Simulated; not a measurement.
KNbO3:
```xyz
5
Lattice="2.8684 1.6561 2.3547 -2.8684 1.6561 2.3547 0.0000 -3.3122 2.3547" Properties=species:S:1:pos:R:3 pbc="T T T"
K      0.0000     0.0000     6.9763
Nb     0.0000     0.0000     3.5385
O      1.4181     0.8188     4.4858
O     -1.4181     0.8188     4.4858
O      0.0000    -1.6375     4.4858
```

Cartesian axes are those of the cell as given.

Problem. Give the proper piezoelectric stress tensor with relaxed ions from the unnamed program at the PBE level (PAW).

Solution. In C/m², rows x, y, z, Voigt columns; mesh uncertainty up to 0.02.
```
 0.00   0.00   0.00   0.00   4.40   2.60
 2.60  -2.60   0.00   4.40   0.00   0.00
 2.18   2.18   2.94   0.00   0.00   0.00
```

The elastic tensor of the same run (GPa):

```
  195   69.6   43.0  -34.4    0.0    0.0
 69.6    195   43.0   34.4    0.0    0.0
 43.0   43.0    191    0.0    0.0    0.0
-34.4   34.4    0.0   23.7    0.0    0.0
  0.0    0.0    0.0    0.0   23.7  -34.4
  0.0    0.0    0.0    0.0  -34.4   62.5
```

Problem. Convert to strain constants d = e·S.

Solution. In pC/N:
```
   0.0     0.0     0.0     0.0  1205.6   704.5
 352.2  -352.2     0.0  1205.6     0.0     0.0
   6.2     6.2    12.6     0.0     0.0     0.0
```

Space group R3m. This is a known low-temperature phase of the composition, computed here at zero pressure and temperature. The PBE relaxation kept the symmetry of its start; of distortions, only those at the zone centre were tested. The run is not spin-polarised.

Potentials: the later of the program's two PAW sets.
